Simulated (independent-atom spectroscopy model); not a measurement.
Photon attenuation of GdSe

Material: GdSe, density 8.163 g/cm³ (from a cell in the Crystallography Open Database). Computed as the mass-weighted sum of elemental attenuation coefficients from the Elam tables.

```
hν (keV)  μ/ρ (cm²/g)  half-value layer (mm)  photo (%)  coherent (%)  incoherent (%)
       5        340.0                0.00250       98.5           1.5             0.0
    15.1        94.99                0.00894       98.0           2.0             0.1
      16        81.56                 0.0104       97.8           2.1             0.1
    16.5        75.19                 0.0113       97.7           2.2             0.1
      20        45.14                 0.0188       96.9           2.9             0.2
      30        15.22                 0.0558       94.2           5.1             0.6
   59.54        8.781                 0.0967       95.7           3.1             1.3
   140.5       0.9643                  0.881       82.8           6.4            10.8
     300       0.1987                   4.27       49.2           7.7            43.1
     356       0.1538                   5.52       40.2           7.2            52.6
```
